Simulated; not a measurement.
Input:

Input:
```yaml
crystal:
  lattice:
    - [3.3309280156, 0.0, 0.0]
    - [-1.6654640078, 2.8846682797, 0.0]
    - [0.0, 0.0, 6.8196078304]
  atoms:
    - { symbol: W, position: [0.0, 0.0, 0.0] }
    - { symbol: Se, position: [0.3333333333, 0.6666666667, 0.2452733715] }
    - { symbol: Se, position: [0.6666666667, 0.3333333333, 0.7547266285] }
kpoints:
  mp_grid: { grid: [14, 14, 6] }
  band_path:
    path:
      - [[0.0, 0.0, 0.0], [0.5, 0.0, 0.0], [0.3333333333, 0.3333333333, 0.0], [0.0, 0.0, 0.0], [0.0, 0.0, 0.5], [0.5, 0.0, 0.5], [0.3333333333, 0.3333333333, 0.5], [0.0, 0.0, 0.5]]  # Γ-M-K-Γ-A-L-H-A
      - [[0.5, 0.0, 0.5], [0.5, 0.0, 0.0]]  # L-M
      - [[0.3333333333, 0.3333333333, 0.5], [0.3333333333, 0.3333333333, 0.0]]  # H-K
    npoints: 12
hamiltonian:
  xc: r2scan
  pseudopotentials: { kind: paw }
scf:
  n_extra_bands: 8
  convergence: { dr2_threshold: 0.0000000001 }
  occupations: { method: gaussian, width: 0.05 }
checkpoint: { write: metal.run }
output:
  forces: true
  stress: true
  eigenvalues: true
  cutoff_correction: 700 eV
  dos:
    e_range: [-15.0, 12.0]
    de: 0.05
    nscf_kmesh: { grid: [21, 21, 9] }
    projected: { site_lists: { cell: [Se, W] } }
```

Output (shortened):

```
Pseudopotential: W, paw, valence charge 14
Pseudopotential: Se, paw, valence charge 16
Functional definition: r2SCAN
Crystal: 3 atoms, lattice volume = 65.527 Å³
Basis set: ecut = 500 eV, 1645 PW (Γ), exchange–correlation on 100×100×200 points (64 copies of the dense FFT grid, shifted against one another)
Bands: 31, of which v1, the nominal top of the filled ones, is band 23 counted from 1 (22 counted from 0)
Symmetry: 12 space group operations
Space group: P-3m1 (ITA 164), of the structure as read, at distance tolerance 4.0e-5 Å
k-points: 128 of 1176
SCF iter   1: F=—  HF=-21354.496619 eV  |F-HF|=—  |Δ(HF+E_count)|=         —  Δρ=5.46e-3  dr2=4.24e-2  dr2_τ=3.79e-2  ethr=1.77e-3  ⟨swp⟩=6.0  Hψ=16795  notcnv=0  defer=24
preconditioner: auto → LDOS
SCF iter   2: F=—  HF=-21354.539240 eV  |F-HF|=—  |Δ(HF+E_count)|=   4.26e-2  Δρ=2.18e-3  dr2=8.72e-3  dr2_τ=1.10e-3  ethr=9.22e-5  ⟨swp⟩=2.0  Hψ=8496  notcnv=0  defer=337
SCF iter   3: F=—  HF=-21354.537813 eV  |F-HF|=—  |Δ(HF+E_count)|=   1.43e-3  Δρ=9.35e-4  dr2=1.58e-3  dr2_τ=3.00e-5  ethr=1.90e-5  ⟨swp⟩=2.0  Hψ=7134  notcnv=0  defer=337
SCF iter   4: F=—  HF=-21354.537894 eV  |F-HF|=—  |Δ(HF+E_count)|=   8.10e-5  Δρ=2.37e-4  dr2=4.32e-5  dr2_τ=5.95e-6  ethr=3.43e-6  ⟨swp⟩=2.0  Hψ=4558  notcnv=0  defer=337
SCF iter   5: F=—  HF=-21354.537917 eV  |F-HF|=—  |Δ(HF+E_count)|=   2.32e-5  Δρ=6.48e-5  dr2=2.26e-6  dr2_τ=3.61e-7  ethr=9.38e-8  ⟨swp⟩=3.0  Hψ=6716  notcnv=0  defer=337
SCF iter   6: F=—  HF=-21354.537926 eV  |F-HF|=—  |Δ(HF+E_count)|=   8.94e-6  Δρ=2.76e-5  dr2=6.87e-7  dr2_τ=3.35e-8  ethr=4.91e-9  ⟨swp⟩=2.0  Hψ=5089  notcnv=0  defer=337
SCF iter   7: F=—  HF=-21354.537927 eV  |F-HF|=—  |Δ(HF+E_count)|=   7.50e-7  Δρ=5.54e-6  dr2=1.96e-8  dr2_τ=2.48e-9  ethr=1.49e-9  ⟨swp⟩=2.0  Hψ=5175  notcnv=0  defer=337
SCF iter   8: F=—  HF=-21354.537927 eV  |F-HF|=—  |Δ(HF+E_count)|=   3.93e-8  Δρ=1.35e-6  dr2=1.26e-9  dr2_τ=4.59e-11  ethr=4.26e-11  ⟨swp⟩=2.4  Hψ=5831  notcnv=0  defer=337
SCF iter   9: F=-21354.537927 eV  HF=-21354.537927 eV  |F-HF|=3.64e-11  |Δ(HF+E_count)|=  2.84e-10  Δρ=3.47e-7  dr2=6.13e-11  dr2_τ=2.16e-12  ethr=1.00e-12  ⟨swp⟩=9.4  Hψ=21403  notcnv=0
SCF 1 converged in 9 iterations: F = -21354.537927 eV  dr2 = 6.13e-11
NSCF: frozen V_eff on 111 k-points
NSCF: frozen V_eff on 388 k-points
SCF converged after 9 iterations
Free energy (F): -21354.537927 eV
Harris-Foulkes:  -21354.537927 eV  (|F-HF|=3.64e-11)
Internal energy: -21354.536304 eV  (E = F + TS)
E sigma→0 (E₀):  -21354.537115 eV
Entropy (-TS):   -0.001623 eV (-0.541 meV/atom)
Estimated correction to a cutoff of 700 eV: -0.004089 eV
Fermi energy:    12.101839 eV
--- Per-component energies (eV) ---
  E_band       = -941.047605
  E_kinetic    = 688.985569
  E_local      = -6241.327540  (includes V_loc(G=0)·N_el)
  E_nonlocal   = -1187.574904
  E_hartree    = 2983.747496
  E_xc         = -445.529036
  E_vxc        = -471.357293  (∫ρ·V_xc dr)
  E_paw        = -12444.139562  (= ΣΔE_a)
  E_vpaw       = 278.878101  (= ΣTr[D̂ρ^β])
  E_aug_tail   = -0.000475  (compensation charges beyond the density's cutoff)
  E_vtau       = 23.854249  (kinetic-family band-sum trace: ∫τ·v_τ [+ j·A + Jᵃ·Aᵃ] dr)
  E_ewald      = -4704.580360
  E_core_change = -4.117489  (= ΣΔE_core)
  E_smearing   = -0.001623  (= −TS)
  E_closure    = 0.000000  (closes the sum)
  Σ components = -21354.537927   (vs F -21354.537927, Δ=0.00e0)
  [band-id]    e_kinetic+e_local+e_nonlocal+2·e_hartree+e_vxc+e_vpaw+e_augmentation_tail+e_vtau = -941.047303   (vs E_band -941.047605, Δ=3.03e-4)
--- Forces (eV/Å), atoms counted from 1 ---
  atom   1  W      0.00000000     0.00000000     0.00000000
  atom   2  Se     0.00000000     0.00000000    -0.00027660
  atom   3  Se     0.00000000     0.00000000     0.00027660
  max |Σ_I F_I| component: 1.16e-18 eV/Å
--- Stress (GPa, compression-positive) ---
       -0.003355       0.000000       0.000000
        0.000000      -0.003355       0.000000
        0.000000       0.000000      -0.000079
  P = ⅓ Tr σ = -0.0023 GPa (-0.023 kbar)
--- Band table (eV; the first three rows and the last of 128) ---
  k-point 0: bands = ["-64.7813", "-37.2252", "-37.2252", "-37.2245", "-37.2245", "-37.1972", "-37.1972", "-37.1971", "-37.1971", "-37.1832", "-37.1827", "-28.3492", "-28.3492", "-28.3194", "-4.1514", "-2.7529", "4.4936", "8.2259", "8.2259", "9.6512", …
  k-point 1: bands = ["-64.7813", "-37.2252", "-37.2252", "-37.2245", "-37.2245", "-37.1972", "-37.1972", "-37.1971", "-37.1971", "-37.1832", "-37.1827", "-28.3492", "-28.3492", "-28.3194", "-4.1221", "-2.8044", "4.6431", "8.2284", "8.2284", "9.0869", …
  k-point 2: bands = ["-64.7813", "-37.2252", "-37.2252", "-37.2245", "-37.2245", "-37.1972", "-37.1972", "-37.1971", "-37.1971", "-37.1831", "-37.1828", "-28.3492", "-28.3492", "-28.3194", "-4.0569", "-2.9130", "4.9946", "8.2332", "8.2332", "8.2895", …
  k-point 127: bands = ["-64.7705", "-37.2238", "-37.2224", "-37.2219", "-37.2217", "-37.1989", "-37.1988", "-37.1984", "-37.1974", "-37.1807", "-37.1807", "-28.5164", "-28.4832", "-28.2668", "-1.8703", "-1.7522", "5.5944", "6.1350", "6.4415", "7.5686", …
```

Cost: roughly 70 core-seconds on shared cores.

The cell is a constructed one: a structure type filled with these elements; the Crystallography Open Database copy checked does not list it. It is not the phase usual at ambient conditions (space group No. 194). Symmetry was held in the r²SCAN relaxation; whether a distortion lowers the energy is not shown. No spin polarisation was allowed. A crystal of weakly bound layers computed without a dispersion correction: the cell and the soft elastic constants depend strongly on that. Scalar-relativistic: spin–orbit coupling is off unless named, which matters more the heavier the elements.

Potentials: the later of the program's two PAW sets.

The program is a plane-wave DFT code.
